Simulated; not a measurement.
YRu2Si2 (space group I4/mmm)

```yaml
crystal:
  lattice:
    - [-2.08902, 2.08902, 4.79698]
    - [2.08902, -2.08902, 4.79698]
    - [2.08902, 2.08902, -4.79698]
  atoms:
    - { symbol: Y, position: [0.00000, 0.00000, 0.00000] }
    - { symbol: Si, position: [0.36832, 0.36832, 0.00000] }
    - { symbol: Si, position: [0.63168, 0.63168, 0.00000] }
    - { symbol: Ru, position: [0.25000, 0.75000, 0.50000] }
    - { symbol: Ru, position: [0.75000, 0.25000, 0.50000] }
```

The slice is a (001) plane (indices of the conventional cell) through the point (0.250, 0.750, 0.500) (fractional), spanned by u = [101] and v = [011] in vectors of this cell: u (4.18 Å) and v (4.18 Å, at 90° to u). It covers one period; positions are fractions (u, v).

Computed with PBE (plane waves to 420 eV, PAW, scalar-relativistic). k mesh 16×16×16. Near the nuclei the fields are pseudised (PAW); where an atom keeps semicore shells as valence, they peak there. YRu2Si2 is run without spin polarisation. YRu2Si2 was relaxed with its symmetry unable to fall.

Three fields on this plane, each scaled to ten steps between its own extremes (0 low, 9 high; the total valence density on a logarithmic scale, the potential cut 8 eV below its top; x marks points blanked near nuclei; v = 0 in the bottom row):

Map A
```
|xxxxxxx235899999998532xxxxxx|
|xxxxxxx236899999998632xxxxxx|
|xxxxxx11368999999986311xxxxx|
|xxxxxx01468888888886410xxxxx|
|xxxxx0035666655566665300xxxx|
|xxx10024654333333345642001xx|
|3221134543112232211345431122|
|333345642001xxxxx10024654333|
|5566665300xxxxxxxxx003566665|
|888886410xxxxxxxxxxx01468888|
|999986311xxxxxxxxxxx11368999|
|99998632xxxxxxxxxxxxx2368999|
|99998532xxxxxxxxxxxxx2358999|
|99998533xxxxxxxxxxxxx3358999|
|99998532xxxxxxxxxxxxx2358999|
|99998632xxxxxxxxxxxxx2368999|
|999986311xxxxxxxxxxx11368999|
|888886410xxxxxxxxxxx01468888|
|5566665300xxxxxxxxx003566665|
|333345642001xxxxx10024654333|
|3221134543112232211345431122|
|xxx10024654333333345642001xx|
|xxxxx0035666655566665300xxxx|
|xxxxxx01468888888886410xxxxx|
|xxxxxx11368999999986311xxxxx|
|xxxxxxx236899999998632xxxxxx|
|xxxxxxx235899999998532xxxxxx|
|xxxxxxx335899999998533xxxxxx|
```

Map B
```
|xxxxxxx057887666788750xxxxxx|
|xxxxxxx268887777788862xxxxxx|
|xxxxxx04799988788999740xxxxx|
|xxxxxx16899988888999861xxxxx|
|xxxxx0589999877789999850xxxx|
|xxx01579998765556789997510xx|
|0024689998642000246899986420|
|556789997510xxxxx01579998765|
|7789999850xxxxxxxxx058999987|
|888999861xxxxxxxxxxx16899988|
|788999740xxxxxxxxxxx04799988|
|77788862xxxxxxxxxxxxx2688877|
|66788750xxxxxxxxxxxxx0578876|
|66778750xxxxxxxxxxxxx0578776|
|66788750xxxxxxxxxxxxx0578876|
|77788862xxxxxxxxxxxxx2688877|
|788999740xxxxxxxxxxx04799988|
|888999861xxxxxxxxxxx16899988|
|7789999850xxxxxxxxx058999987|
|556789997510xxxxx01579998765|
|0024689998642000246899986420|
|xxx01579998765556789997510xx|
|xxxxx0589999877789999850xxxx|
|xxxxxx16899988888999861xxxxx|
|xxxxxx04799988788999740xxxxx|
|xxxxxxx268887777788862xxxxxx|
|xxxxxxx057887666788750xxxxxx|
|xxxxxxx057877666778750xxxxxx|
```

Map C
```
|xxxxxxx842100000001248xxxxxx|
|xxxxxxx742100000001247xxxxxx|
|xxxxxx95310000000001359xxxxx|
|xxxxxx63210011111001236xxxxx|
|xxxxx7421111222221111247xxxx|
|xxx96421112344544321112469xx|
|9875321112357898753211123578|
|544321112469xxxxx96421112344|
|2221111247xxxxxxxxx742111122|
|111001236xxxxxxxxxxx63210011|
|000001359xxxxxxxxxxx95310000|
|00001247xxxxxxxxxxxxx7421000|
|00001248xxxxxxxxxxxxx8421000|
|00001259xxxxxxxxxxxxx9521000|
|00001248xxxxxxxxxxxxx8421000|
|00001247xxxxxxxxxxxxx7421000|
|000001359xxxxxxxxxxx95310000|
|111001236xxxxxxxxxxx63210011|
|2221111247xxxxxxxxx742111122|
|544321112469xxxxx96421112344|
|9875321112357898753211123578|
|xxx96421112344544321112469xx|
|xxxxx7421111222221111247xxxx|
|xxxxxx63210011111001236xxxxx|
|xxxxxx95310000000001359xxxxx|
|xxxxxxx742100000001247xxxxxx|
|xxxxxxx842100000001248xxxxxx|
|xxxxxxx952100000001259xxxxxx|
```

Task: Assign the maps to these fields: electron localisation function (ELF); valence electron density; electrostatic potential energy of an electron, from the cell's mean.

Result: A is the electron localisation function (ELF); B is the electrostatic potential energy of an electron, from the cell's mean; C is the valence electron density.
